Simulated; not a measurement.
Values for one crystal, relaxed and computed with PBEsol (plane waves, PAW); other levels are named.

| Item | Result |
|---|---|
| Volume per atom | 16.38 Å³ |
| Band gap | 3.36 eV (indirect) |
| Young's modulus | 158 GPa |
| Gap with spin–orbit coupling | 3.35 eV |
| Poisson's ratio | 0.28 |
| Electron effective mass | 0.47, 0.47, 0.71 mₑ (principal values) |
| Pressure derivative B′ | 5.2 |

Q: Which of these materials gives this?
A. BaCSNCl, P2_1/m (Pearson symbol mP10)
B. MgCO3, R-3c (Mg on 6b, C on 6a, O on 18e)
C. Ba2HfO4, I4/mmm (Ba on 4e, Hf on 2a, O on 4c, O on 4e)
D. MgO, rock salt

A: C, Ba2HfO4, I4/mmm (Ba on 4e, Hf on 2a, O on 4c, O on 4e)

The first step of the workflow began from a Materials Project structure, measured or hypothetical; the Crystallography Open Database copy checked does not list it. Its standing as an ambient phase is unchecked. The PBEsol relaxation kept the symmetry of its start; whether a distortion lowers the energy is not shown. No spin polarisation was allowed. Spin–orbit coupling is left out wherever it is not named.

Potentials: the later of the program's two PAW sets.
